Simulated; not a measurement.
## ScTaN₂ and its competing phases

Method: DFT PBE, scalar-relativistic, plane waves, PAW. All cells share a 420 eV cutoff and Γ-centred k meshes spaced at most about 0.3 Å⁻¹ (about 0.25 or finer for metals, 2π included). No spin polarisation.

Formation energies are uncorrected and refer to the elements' standard structures at the same level (N₂ as a molecule).

All energies are static (0 K, no zero-point motion). Spin–orbit coupling, which can matter for Ta, is left out.

The competitors are the elements and 10 reference phases of this chemical system (from databases or known types, among them ScTaN2, Ta2N, Ta3N, Ta3N5, Ta4N3, Ta4N5, Ta5N6, TaN), relaxed at the same level; some compounds that the Crystallography Open Database lists aren't among them, so the margin is a lower bound.

The candidate was reached from: LaGdN2 type (P4/mmm).

```xyz
4
Lattice="3.1434 0.0000 0.0000 0.0000 3.1434 0.0000 0.0000 0.0000 4.4058" Properties=species:S:1:pos:R:3 pbc="T T T"
Sc    0.0000    0.0000    2.2029
Ta    1.5717    1.5717    0.0000
N     1.5717    1.5717    2.2029
N     0.0000    0.0000    0.0000
```

Question: Is it stable, and against what?

Answer: Not the lowest form: another structure of the same formula lies lower. Its formation energy is -1.472 eV/atom. The lowest competing phase at this composition is this:

```tsv
phase	space group	source	share of atoms	ΔE_f (eV/atom)
ScTaN2	P6_3/mmc (No. 194)	Materials Project	1.0000	-1.636
```

The candidate lies 164 meV/atom above this phase (163 meV/atom from unrounded values). Its margin to the true hull is at least that. The candidate matches no cell in the subsets of the Crystallography Open Database and the Materials Project at hand. It is metastable at best. Whether it is a true minimum wasn't tested by phonons.
